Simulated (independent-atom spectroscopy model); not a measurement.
**X-ray reflectivity of Ti / V / CdTe / C / SiO₂**

Calculated: specular X-ray reflectivity by Parratt recursion with Névot-Croce roughness and Henke factors; no beam divergence or background; θ is the grazing angle of incidence, not 2θ. Photon energy 8047.8 eV; layers from the top.

| layer | density (g/cm³) | thickness (nm) | roughness of its top (nm) |
| --- | --- | --- | --- |
| Ti | 4.04 | 6.19 | 0.33 |
| V | 5.99 | 2.03 | 0.11 |
| CdTe | 5.5 | 4.33 | 0.52 |
| C | 2.03 | 13.9 | 0.28 |
| SiO₂ | 2.2 | substrate | 0.23 |

```tsv
θ (°)	log₁₀ R
0.09	-0.02
0.13	-0.04
0.17	-0.05
0.21	-0.08
0.25	-0.18
0.29	-0.29
0.33	-0.51
0.37	-0.85
0.41	-1.36
0.45	-2.20
0.49	-3.19
0.53	-2.27
0.57	-2.08
0.61	-2.13
0.65	-2.28
0.69	-2.50
0.73	-2.79
0.77	-3.00
0.81	-2.89
0.85	-2.72
0.89	-2.68
0.93	-2.76
0.97	-2.92
1.01	-3.17
1.05	-3.56
1.09	-4.21
1.13	-4.16
1.17	-3.69
1.21	-3.49
1.25	-3.43
1.29	-3.46
1.33	-3.56
1.37	-3.76
1.41	-4.08
1.45	-4.34
1.49	-4.20
1.53	-4.03
1.57	-3.97
1.61	-4.00
1.65	-4.09
1.69	-4.28
1.73	-4.64
1.77	-5.36
1.81	-5.35
1.85	-4.81
1.89	-4.56
1.93	-4.45
1.97	-4.43
2.01	-4.51
2.05	-4.73
```

The reflectivity stays below one half from 0.33° on. Away from its ends the grid shows 5 minima deeper than 0.02 in log₁₀ R, and log₁₀ R is -4.7 at 2.05°.
